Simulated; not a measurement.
HfBN:
```yaml
crystal:
  lattice:
    - [2.72593, 0.00000, 0.00000]
    - [-1.36297, 2.36072, 0.00000]
    - [0.00000, 0.00000, 4.89732]
  atoms:
    - { symbol: Hf, position: [0.00000, 0.00000, 0.00000] }
    - { symbol: B, position: [0.33333, 0.66667, 0.50000] }
    - { symbol: N, position: [0.66667, 0.33333, 0.50000] }
```

Relaxed with PBEsol. Special points in fractions of this cell's reciprocal vectors: Γ (0.000, 0.000, 0.000); M (0.500, 0.000, 0.000); K (0.333, 0.333, 0.000); A (0.000, 0.000, 0.500); L (0.500, 0.000, 0.500); H (0.333, 0.333, 0.500).

Question: List the band energies nearest the Fermi level at these points for the unnamed program at the PBEsol with spin–orbit coupling level (PAW).

Answer: In eV from the Fermi level; about four levels below and three above (degenerate sets whole), none deeper than 8.9 eV; points with the same levels are listed once.

```
k                    below                above
-  -----------------------  -------------------
Γ  -5.45 -5.45 -0.22 -0.22  1.45 1.45 1.94 1.94
M  -3.83 -3.83 -1.58 -1.58  1.59 1.59 2.64 2.64
K  -5.56 -5.54 -3.33 -3.27       0.09 0.18 0.66
A  -5.43 -5.43 -4.35 -4.35  1.37 1.37 1.58 1.58
L  -1.88 -1.88 -0.83 -0.83  3.58 3.58 4.24 4.24
H  -2.28 -1.84 -0.04 -0.01       0.14 0.14 1.20
```

Space group P-6m2. The start of the workflow was typed in or built on a structure type; neither database checked (COD, Materials Project) lists it. Its standing as an ambient phase is unchecked. Symmetry was held in the PBEsol relaxation. At this level the phase is dynamically unstable (imaginary phonons). The run is not spin-polarised. The volume moved by 28 % from the start of the relaxation.

Potentials: the earlier of the program's two PAW sets. The files were generated under PBE; for other functionals the program regenerates the frozen cores, and for LDA and PBEsol the local potential too.
